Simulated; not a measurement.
# CdI: competing structures

Theory: DFT PBE, scalar-relativistic, plane waves, PAW. All cells share a 420 eV cutoff and Γ-centred k meshes spaced at most about 0.3 Å⁻¹ (about 0.25 or finer for metals, 2π included). No spin polarisation.

The zero of energy is the elements' standard structures at the same level; no fitted shifts are applied.

These are static total energies at zero pressure. Only the structures computed here compete, so a lower one can exist. Weakly bound directions are ill-defined at this level, which has no dispersion term (P4/mmm), and this can change margins and order among such cells. Spin–orbit coupling, which can matter for I, is left out. In Fm-3m, Pm-3m, P4/mmm an odd number of electrons in the primitive cell allows no gap without spin; a larger cell or a magnetic state could open one. The reference form of I is held partly by dispersion forces, which this level lacks.

Invented guesses were relaxed alike, and ends that match in structure were merged. ΔE counts from the first row. Coordination counts I atoms around Cd (those within 1.25 times the shortest such distance or 1.15 times the sum of covalent radii, 1.27 where that leaves under three; the shortest distance is added where it exceeds 1.18 times the sum of covalent radii). The ends were matched against large subsets of the Crystallography Open Database and the Materials Project, so a missing match doesn't prove that a structure is unreported.

```json
{"#": "1", "reached from": "rock salt type (Fm-3m)", "type and space group": "rock salt, Fm-3m (No. 225)", "atoms": "2", "Å³/atom": "35.1", "coordination": "Cd 6", "ΔE (meV/atom)": "0", "gap on mesh (eV)": "0.00", "in databases": "no match"}
{"#": "2", "reached from": "caesium chloride type (Pm-3m)", "type and space group": "caesium chloride, Pm-3m (No. 221)", "atoms": "2", "Å³/atom": "31.3", "coordination": "Cd 8 from 3.4 Å", "ΔE (meV/atom)": "106", "gap on mesh (eV)": "0.00", "in databases": "no match"}
{"#": "3", "reached from": "random cell", "type and space group": "P4/mmm (No. 123)", "atoms": "2", "Å³/atom": "37.3", "coordination": "Cd 8 from 4.2 Å", "ΔE (meV/atom)": "350", "gap on mesh (eV)": "0.00", "in databases": "no match"}
```

The lowest: Space group Fm-3m (No. 225), cubic, a = 6.550 Å. Cd is surrounded by 6 I at 3.27 Å; around I lie 6 Cd at 3.27 Å. Its energy over the elements is −0.19 eV/atom. Whether it is stable depends on the other phases of the system, which aren't compared here. An observed structure of this formula, if there is one, may be missing.

```cif
data_structure
_symmetry_space_group_name_H-M 'P 1'
_symmetry_Int_Tables_number 1
_cell_length_a 4.6314
_cell_length_b 4.6314
_cell_length_c 4.6314
_cell_angle_alpha 60.000
_cell_angle_beta 60.000
_cell_angle_gamma 60.000
_cell_volume 70.25
loop_
_atom_site_label
_atom_site_type_symbol
_atom_site_fract_x
_atom_site_fract_y
_atom_site_fract_z
_atom_site_occupancy
Cd1 Cd 0.00000 0.00000 0.00000 1
I1 I 0.50000 0.50000 0.50000 1
```

The second: Space group Pm-3m (No. 221), cubic, a = 3.972 Å. Around Cd lie 8 I at 3.44 Å and 6 Cd at 3.97 Å; I is surrounded by 8 Cd at 3.44 Å and 6 I at 3.97 Å. Counting I atoms around Cd, the first has Cd 6 and the second has Cd 8 from 3.4 Å. Cells relaxed within their symmetry can be saddle points.

```
Cd I
1.0
     3.97171    0.00000    0.00000
     0.00000    3.97171    0.00000
     0.00000    0.00000    3.97171
Cd I
1 1
Direct
  0.00000 0.00000 0.00000
  0.50000 0.50000 0.50000
```

Some candidate types were left out of the draw beforehand, so a known form may be missing.
